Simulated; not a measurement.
A run. Input:

Input:
```yaml
crystal:
  lattice:
    - [0.0, 2.475, 2.475]
    - [2.475, 0.0, 2.475]
    - [2.475, 2.475, 0.0]
  atoms:
    - { symbol: Pb, position: [0.0, 0.0, 0.0] }
kpoints:
  mp_grid: { grid: [11, 11, 11] }
hamiltonian:
  xc: r2scan
  pseudopotentials: { kind: paw }
scf:
  occupations: { method: gaussian, width: 0.1 }
relax:
  f_tol: 0.02
  max_steps: 150
  cell: {}
output: { eigenvalues: true }
```

Output (shortened):

```
Pseudopotential: Pb, paw, valence charge 14
Functional definition: r2SCAN
Crystal: 1 atoms, lattice volume = 30.322 Å³
Basis set: ecut = 500 eV, 749 PW (Γ), exchange–correlation on 108×108×108 points (64 copies of the dense FFT grid, shifted against one another)
Bands: 11, of which v1, the nominal top of the filled ones, is band 7 counted from 1 (6 counted from 0)
Symmetry: 48 space group operations
Space group: Fm-3m (ITA 225), of the structure as read, at distance tolerance 3.1e-5 Å
k-points: 56 of 1331
SCF iter   1: F=—  HF=-11920.858503 eV  |F-HF|=—  |Δ(HF+E_count)|=         —  Δρ=6.61e-3  dr2=9.16e-3  dr2_τ=6.60e-4  ethr=1.77e-3  ⟨swp⟩=5.8  Hψ=4158  notcnv=0
preconditioner: auto → none
SCF iter   2: F=—  HF=-11920.858772 eV  |F-HF|=—  |Δ(HF+E_count)|=   2.69e-4  Δρ=3.08e-3  dr2=2.19e-3  dr2_τ=5.44e-5  ethr=6.54e-5  ⟨swp⟩=3.0  Hψ=1606  notcnv=0  defer=5
SCF iter   3: F=—  HF=-11920.858481 eV  |F-HF|=—  |Δ(HF+E_count)|=   2.92e-4  Δρ=3.12e-4  dr2=3.22e-5  dr2_τ=1.96e-6  ethr=1.57e-5  ⟨swp⟩=2.0  Hψ=969  notcnv=0  defer=5
SCF iter   4: F=—  HF=-11920.858540 eV  |F-HF|=—  |Δ(HF+E_count)|=   5.91e-5  Δρ=1.08e-4  dr2=3.31e-6  dr2_τ=1.59e-7  ethr=2.30e-7  ⟨swp⟩=2.5  Hψ=839  notcnv=0  defer=5
SCF iter   5: F=—  HF=-11920.858543 eV  |F-HF|=—  |Δ(HF+E_count)|=   3.20e-6  Δρ=2.85e-5  dr2=1.54e-7  dr2_τ=6.62e-9  ethr=2.37e-8  ⟨swp⟩=2.9  Hψ=986  notcnv=0  defer=5
SCF iter   6: F=-11920.858543 eV  HF=-11920.858543 eV  |F-HF|=7.73e-10  |Δ(HF+E_count)|=   6.89e-8  Δρ=4.06e-6  dr2=5.26e-9  dr2_τ=1.07e-10  ethr=7.14e-10  ⟨swp⟩=6.9  Hψ=3023  notcnv=0
SCF 1 converged in 6 iterations: F = -11920.858543 eV  dr2 = 5.26e-9
relax step   1: F+E_penalty+E_count = -11920.85854303 eV  Δ(F+E_penalty+E_count) = +0.000e0 eV  max|allowed force component| = 0.000e0 eV/Å  Δτ_max = 0.0000 Å  P = +1.100 GPa  Ω = 30.322 Å³  (6 SCF iters, dr2 threshold 1.00e-7 eV, accepted)
Crystal: 1 atoms, lattice volume = 31.088 Å³
iter 1 solved again at ethr=1.21e-7 eV; its pass at ethr=3.10e-3 eV (dr2=1.69e-5 eV) is discarded
SCF iter   1: F=—  HF=-11920.847579 eV  |F-HF|=—  |Δ(HF+E_count)|=         —  Δρ=3.00e-4  dr2=3.22e-5  dr2_τ=3.40e-3  ethr=1.21e-7  ⟨swp⟩=3.0  Hψ=5888  notcnv=0
preconditioner: auto → none
SCF iter   2: F=—  HF=-11920.860880 eV  |F-HF|=—  |Δ(HF+E_count)|=   1.33e-2  Δρ=1.61e-4  dr2=5.95e-6  dr2_τ=1.82e-7  ethr=1.21e-7  ⟨swp⟩=2.9  Hψ=1099  notcnv=0
SCF iter   3: F=—  HF=-11920.860881 eV  |F-HF|=—  |Δ(HF+E_count)|=   9.43e-7  Δρ=6.30e-5  dr2=7.93e-7  dr2_τ=1.96e-8  ethr=3.66e-8  ⟨swp⟩=2.7  Hψ=1053  notcnv=0
SCF iter   4: F=-11920.860882 eV  HF=-11920.860882 eV  |F-HF|=3.12e-8  |Δ(HF+E_count)|=   1.12e-6  Δρ=1.37e-5  dr2=5.92e-8  dr2_τ=3.70e-9  ethr=6.15e-10  ⟨swp⟩=5.0  Hψ=3619  notcnv=0
SCF 2 converged in 4 iterations: F = -11920.860882 eV  dr2 = 5.92e-8
relax step   2: F+E_penalty+E_count = -11920.86088175 eV  Δ(F+E_penalty+E_count) = -2.339e-3 eV  max|allowed force component| = 0.000e0 eV/Å  Δτ_max = 0.0000 Å  P = -0.088 GPa  Ω = 31.088 Å³  energy of the carried Pulay correction = -2.224e-5 eV  (4 SCF …
Crystal: 1 atoms, lattice volume = 31.030 Å³
iter 1 solved again at ethr=6.06e-9 eV; its pass at ethr=3.10e-3 eV (dr2=8.49e-7 eV) is discarded
SCF iter   1: F=—  HF=-11920.860826 eV  |F-HF|=—  |Δ(HF+E_count)|=         —  Δρ=1.07e-5  dr2=2.65e-8  dr2_τ=1.88e-5  ethr=6.06e-9  ⟨swp⟩=3.0  Hψ=5340  notcnv=0
preconditioner: auto → none
SCF iter   2: F=-11920.860900 eV  HF=-11920.860900 eV  |F-HF|=8.18e-9  |Δ(HF+E_count)|=   7.38e-5  Δρ=6.83e-6  dr2=1.34e-8  dr2_τ=8.82e-10  ethr=1.37e-10  ⟨swp⟩=4.3  Hψ=3919  notcnv=0
SCF 3 converged in 2 iterations: F = -11920.860900 eV  dr2 = 1.34e-8
relax step   3: F+E_penalty+E_count = -11920.86089998 eV  Δ(F+E_penalty+E_count) = -1.823e-5 eV  max|allowed force component| = 0.000e0 eV/Å  Δτ_max = 0.0000 Å  P = -0.003 GPa  Ω = 31.030 Å³  energy of the carried Pulay correction = -2.058e-5 eV  (2 SCF …
Crystal: 1 atoms, lattice volume = 31.030 Å³
iter 1 solved again at ethr=1.06e-8 eV; its pass at ethr=3.10e-3 eV (dr2=1.48e-6 eV) is discarded
SCF iter   1: F=—  HF=-11920.860923 eV  |F-HF|=—  |Δ(HF+E_count)|=         —  Δρ=1.15e-5  dr2=1.37e-8  dr2_τ=2.57e-8  ethr=1.06e-8  ⟨swp⟩=3.3  Hψ=6052  notcnv=0
preconditioner: auto → none
SCF iter   2: F=—  HF=-11920.860924 eV  |F-HF|=—  |Δ(HF+E_count)|=   6.06e-8  Δρ=5.44e-6  dr2=1.54e-9  dr2_τ=6.01e-10  ethr=9.79e-11  ⟨swp⟩=2.0  Hψ=1003  notcnv=0
SCF iter   3: F=—  HF=-11920.860924 eV  |F-HF|=—  |Δ(HF+E_count)|=   8.14e-9  Δρ=1.51e-6  dr2=1.32e-10  dr2_τ=4.98e-11  ethr=1.10e-11  ⟨swp⟩=3.0  Hψ=1006  notcnv=0
SCF iter   4: F=-11920.860924 eV  HF=-11920.860924 eV  |F-HF|=1.46e-11  |Δ(HF+E_count)|=  7.86e-10  Δρ=6.96e-8  dr2=8.52e-13  dr2_τ=1.61e-13  ethr=1.00e-12  ⟨swp⟩=5.4  Hψ=3558  notcnv=0
SCF 4 converged in 4 iterations: F = -11920.860924 eV  dr2 = 8.52e-13
relax step   4: F+E_penalty+E_count = -11920.86092353 eV  Δ(F+E_penalty+E_count) = -2.356e-5 eV  max|allowed force component| = 0.000e0 eV/Å  Δτ_max = 0.0000 Å  P = -0.002 GPa  Ω = 31.030 Å³  stress off target by 2.12e-3 GPa  SCF on the basis re-selected at …
basis re-selected at this cell: Δ(F+E_penalty+E_count) = -2.356e-5 eV, ΔP = +0.001 GPa vs the last step
SCF converged after 4 iterations
Stability not checked: this state was not tested for a lower state beside it, because too few of the mixer's solves of this state at the end of the SCF gave a …
Free energy (F): -11920.860924 eV
Harris-Foulkes:  -11920.860924 eV  (|F-HF|=1.46e-11)
Internal energy: -11920.859522 eV  (E = F + TS)
E sigma→0 (E₀):  -11920.860223 eV
Entropy (-TS):   -0.001401 eV (-1.401 meV/atom)
Fermi energy:    10.636136 eV
--- Per-component energies (eV) ---
  E_band       = -49.900101
  E_kinetic    = 288.280862
  E_local      = -1032.549949  (includes V_loc(G=0)·N_el)
  E_nonlocal   = 350.335319
  E_hartree    = 410.920379
  E_xc         = -207.914996
  E_vxc        = -144.886145  (∫ρ·V_xc dr)
  E_paw        = -10433.846918  (= ΣΔE_a)
  E_vpaw       = -343.668990  (= ΣTr[D̂ρ^β])
  E_aug_tail   = 0.000020  (compensation charges beyond the density's cutoff)
  E_vtau       = 10.748001  (kinetic-family band-sum trace: ∫τ·v_τ [+ j·A + Jᵃ·Aᵃ] dr)
  E_ewald      = -1297.049742
  E_core_change = 0.965502  (= ΣΔE_core)
  E_smearing   = -0.001401  (= −TS)
  E_closure    = 0.000000  (closes the sum)
  Σ components = -11920.860924   (vs F -11920.860924, Δ=0.00e0)
  [band-id]    e_kinetic+e_local+e_nonlocal+2·e_hartree+e_vxc+e_vpaw+e_augmentation_tail+e_vtau = -49.900123   (vs E_band -49.900101, Δ=-2.21e-5)
--- Forces (eV/Å), atoms counted from 1 ---
  atom   1  Pb     0.00000000     0.00000000     0.00000000
  max |Σ_I F_I| component: 0.0 eV/Å
--- Stress (GPa, compression-positive) ---
       -0.002121       0.000000       0.000000
        0.000000      -0.002121       0.000000
        0.000000       0.000000      -0.002121
  P = ⅓ Tr σ = -0.0021 GPa (-0.021 kbar)
--- Band table (eV; the first three rows and the last of 56) ---
  k-point 0: bands = ["-7.1960", "-7.1960", "-7.1960", "-7.0596", "-7.0596", "-1.5702", "18.1063", "18.1063", "18.1063", "20.8921", "22.5689"]
  k-point 1: bands = ["-7.1963", "-7.1845", "-7.1845", "-7.0601", "-7.0601", "-1.4068", "16.3660", "17.9059", "17.9059", "20.5320", "23.2791"]
  k-point 2: bands = ["-7.1987", "-7.1643", "-7.1643", "-7.0501", "-7.0501", "-0.9169", "13.4772", "17.4371", "17.4371", "20.1766", "23.6339"]
  k-point 55: bands = ["-7.2002", "-7.1470", "-7.1017", "-7.0115", "-6.8964", "3.5825", "8.8845", "9.2191", "11.4502", "20.9245", "23.2579"]
--- Relaxed structure (3 steps of the walk, 3 accepted, 1 SCFs on fresh bases) ---
  F+E_penalty+E_count = -11920.86092353 eV   max|allowed force component| = 0.000e0 eV/Å   (the final SCF, on the basis selected at the relaxed cell)
  cell:  # Å, volume = 31.0301 Å³
    - [0.0, 2.4941210253797568, 2.4941210253797568]
    - [2.4941210253797568, 0.0, 2.4941210253797568]
    - [2.4941210253797568, 2.4941210253797568, 0.0]
  atoms:
    - { symbol: Pb, position: [0.0, 0.0, 0.0] }
```

Cost: very roughly 16 core-seconds on shared cores.

The r²SCAN relaxation kept the symmetry of its start. Scalar-relativistic: spin–orbit coupling is off unless named, which matters more the heavier the elements.

Potentials: the later of the program's two PAW sets.

The program is a plane-wave DFT code.
